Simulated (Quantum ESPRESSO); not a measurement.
Zn$_{2}$SeS, space group P-4m2 (No. 115):

```yaml
crystal:
  lattice:
    - [3.90929, 0.00000, 0.00000]
    - [0.00000, 3.90929, 0.00000]
    - [0.00000, 0.00000, 5.52212]
  atoms:
    - { symbol: Zn, position: [0.50000, 0.00000, 0.76306] }
    - { symbol: Zn, position: [0.00000, 0.50000, 0.23694] }
    - { symbol: Se, position: [0.00000, 0.00000, 0.50000] }
    - { symbol: S, position: [0.50000, 0.50000, 0.00000] }
```
Geometry: a computed entry of the Materials Project; it was not checked against measured cells. It is Zn2SeS in P-4m2; whether this form has been observed was not checked. Stability against distortions was not tested.

| site | Wyckoff letter | site symmetry |
|---|---|---|
| Zn | g | 2mm |
| Se | d | -4m2 |
| S | b | -4m2 |

Cores are frozen. Against all-electron runs on small test molecules, this scheme's |Vzz| missed by +4 % on Zn, −3 % on S. Se had no test against all-electron runs.

Task: Where does symmetry force the field gradient to vanish or to be axial, and what does PBE PAW (JTH datasets; density from pw.x of a modified build of Quantum ESPRESSO, gradients reconstructed from it by a script) give?

Result: 
```tsv
site	by symmetry	Vzz (a.u.)	η_Q
Zn	η is free	-0.034	0.55
Se	axial, η = 0 (an axis of order 3 or more)	0.331	0.00
S	axial, η = 0 (an axis of order 3 or more)	-0.149	0.00
```
